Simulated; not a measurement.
An input:

Input:
```yaml
crystal:
  lattice:
    - [3.5884427008, 0.0, 0.0]
    - [0.0, 3.5884427008, 0.0]
    - [0.0, 0.0, 5.2000804072]
  atoms:
    - { symbol: Zr, position: [0.0, 0.0, 0.0] }
    - { symbol: Zr, position: [0.5, 0.5, 0.5] }
    - { symbol: O, position: [0.0, 0.5, 0.1982535777] }
    - { symbol: O, position: [0.0, 0.5, 0.6982535777] }
    - { symbol: O, position: [0.5, 0.0, 0.3017464223] }
    - { symbol: O, position: [0.5, 0.0, 0.8017464223] }
kpoints:
  mp_grid: { grid: [6, 6, 4] }
  band_path:
    path:
      - [[0.0, 0.0, 0.0], [0.0, 0.5, 0.0], [0.5, 0.5, 0.0], [0.0, 0.0, 0.0], [0.0, 0.0, 0.5], [0.0, 0.5, 0.5], [0.5, 0.5, 0.5], [0.0, 0.0, 0.5]]  # Γ-X-M-Γ-Z-R-A-Z
      - [[0.0, 0.5, 0.0], [0.0, 0.5, 0.5]]  # X-R
      - [[0.5, 0.5, 0.0], [0.5, 0.5, 0.5]]  # M-A
      - [[0.223958, 0.223958, 0.0], [0.0, 0.0, 0.0]]
    npoints: 3
hamiltonian:
  xc: hse06
  pseudopotentials: { kind: paw }
scf:
  n_extra_bands: 8
  occupations: { method: fixed }
checkpoint: { write: static.run }
output:
  forces: true
  stress: true
  eigenvalues: true
  dos:
    e_range: [-15.0, 12.0]
    de: 0.05
    projected: { site_lists: { cell: [O, Zr] } }
```

Problem. How many symmetry operations and irreducible k-points will the run report?

Solution. 16 operations, 30 of 144 k-points.

Problem. With a cutoff of 420 eV, how many plane waves at Γ?

Solution. 1293.

It took roughly 8 core-minutes on shared server cores.

Space group P4_2/nmc. This is a known high-temperature phase of the composition, computed here at zero pressure and temperature. The cell was relaxed with HSE06 under the symmetry of its start; whether a distortion lowers the energy is not shown. The run is not spin-polarised.

Potentials: the later of the program's two PAW sets.

The program is a plane-wave DFT code.
